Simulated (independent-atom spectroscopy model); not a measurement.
Simulated: specular X-ray reflectivity by Parratt recursion with Névot-Croce roughness and Henke factors; no beam divergence or background; θ is the grazing angle of incidence, not 2θ. Photon energy 6930.3 eV (λ = 1.7890 Å).

**Question.** A film of C lies on SiC (density 3.21 g/cm³, roughness 0.87 nm). What thickness, density and surface roughness give this curve?

(θ (°), log₁₀ R): (0.100, 0.00), (0.150, 0.00), (0.200, 0.00), (0.250, -0.01), (0.300, -0.18), (0.350, -2.58), (0.400, -1.95), (0.450, -1.88), (0.500, -1.99), (0.550, -2.20), (0.600, -2.50), (0.650, -2.93), (0.700, -3.57), (0.750, -4.23), (0.800, -3.83), (0.850, -3.55), (0.900, -3.46), (0.950, -3.50), (1.000, -3.63), (1.050, -3.86), (1.100, -4.21), (1.150, -4.69), (1.200, -5.15), (1.250, -4.98), (1.300, -4.73), (1.350, -4.62), (1.400, -4.63), (1.450, -4.74), (1.500, -4.93), (1.550, -5.21), (1.600, -5.59), (1.650, -5.97), (1.700, -6.00), (1.750, -5.83), (1.800, -5.73), (1.850, -5.73), (1.900, -5.81), (1.950, -5.97), (2.000, -6.20), (2.050, -6.51), (2.100, -6.82), (2.150, -6.97), (2.200, -6.92), (2.250, -6.86), (2.300, -6.86), (2.350, -6.93), (2.400, -7.07), (2.450, -7.27), (2.500, -7.52), (2.550, -7.78), (2.600, -7.97), (2.650, -8.03), (2.700, -8.04), (2.750, -8.06), (2.800, -8.13), (2.850, -8.26), (2.900, -8.43), (2.950, -8.65), (3.000, -8.88)

**Answer.** The curve was made with thickness 10.9 nm, density 2 g/cm³ and roughness 0.74 nm. In a fit the fringe spacing fixes the thickness, the fringe contrast the density (the film is lighter than the substrate, whose critical angle can dominate), and the decay at high angle the roughness. Three successive clear minima on this grid, from 1.2° to 2.15°, give λ/(2Δsin θ) ≈ 11 nm without a refraction correction.
